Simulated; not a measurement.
# Computed frozen-phonon scan: YN (rock salt)

Starting cell, YN (rock salt):

```yaml
crystal:
  lattice:
    - [0.00000, 2.45292, 2.45292]
    - [2.45292, 0.00000, 2.45292]
    - [2.45292, 2.45292, 0.00000]
  atoms:
    - { symbol: Y, position: [0.00000, 0.00000, 0.00000] }
    - { symbol: N, position: [0.50000, 0.50000, 0.50000] }
```

A phonon eigenvector at Γ is frozen into this cell: atom i moves by Q times the vector below, so Q is the largest atomic displacement, in Å. The cell is held. It is one choice among 3 degenerate patterns.

```
atom      x      y       z
----  -----  -----  ------
Y1    0.000  0.000  -0.158
N2    0.000  0.000   1.000
```

The numbers are results of PBE (plane waves to 420 eV, PAW, scalar-relativistic), not measurements. k mesh 12×12×12 (Γ-centred), Fermi-Dirac smearing 0.05 eV. Energies are smeared free energies. Compression counts positive. The relaxation of YN began in P3_121 and ended in this group. YN is run without spin polarisation. YN was relaxed with its symmetry unable to fall. The zero of ΔE is the undisplaced structure.

```
Q (Å)   ΔE (meV/cell)  −dE/dQ from forces (eV/Å)  P (GPa)
------  -------------  -------------------------  -------
-0.280          200.1                      2.075      5.3
-0.233          118.7                      1.438      3.4
-0.187           63.8                      0.936      2.0
-0.140           29.5                      0.553      1.0
-0.093           10.5                      0.277      0.4
-0.047            2.1                      0.099      0.1
0.000             0.0                      0.000      0.0
0.047             2.1                     -0.099      0.1
0.093            10.5                     -0.277      0.4
0.140            29.5                     -0.553      1.0
0.187            63.8                     -0.936      2.0
0.233           118.7                     -1.438      3.4
0.280           200.1                     -2.075      5.3
```

What the scan shows:

The energy at Q = 0.280 Å is 200.1 meV/cell. Space group of the distorted cell: I4mm (No. 107), lowered from Fm-3m. Symmetry of the curve: even: the same for both signs. Shape of the curve: a single well with its minimum at or next to zero displacement.

The 13 points together took about 50 core-seconds (a rough figure).

(A displaced cell: forces are minus the slopes of the energy, force constants its curvatures, and phonons follow from these.)
